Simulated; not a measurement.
K$_{2}$Sn$_{2}$O$_{3}$ in space group I2_13 (No. 199; K on 8a, Sn on 8a, O on 12b) at seven volumes, PBEsol (plane waves, PAW), shape and atoms relaxed at each. One row is withheld.

| V (Å³/atom) | P (GPa) |
|---|---|
| 18.662 | 3.01 |
| 19.277 | ? |
| 19.892 | 0.84 |
| 20.507 | 0.00 |
| 21.123 | -0.69 |
| 21.738 | -1.27 |
| 22.353 | -1.70 |

### Question
Fit the shown pressures and predict the withheld one.

### Answer
Third-order Birch–Murnaghan: P = (3/2)B₀(x^(7/2) − x^(5/2))[1 + (3/4)(B′ − 4)(x − 1)] with x = (V₀/V)^(2/3). Least squares on the six rows gives V₀ = 20.508 Å³/atom, B₀ = 24.97 GPa, B′ = 5.24. At V = 19.277, x = 1.0421 and P = 1.82 GPa. The run itself gave 1.83 GPa.

The first step of the workflow began from a Materials Project structure, measured or hypothetical; the Crystallography Open Database copy checked does not list it. COD files the formula under space group No. 166. Its standing as an ambient phase is unchecked. The cell was relaxed with PBEsol under the symmetry of its start; its stability against distortions is not shown here. Scalar-relativistic: spin–orbit coupling is off unless named, which matters more the heavier the elements.

Potentials: the later of the program's two PAW sets.
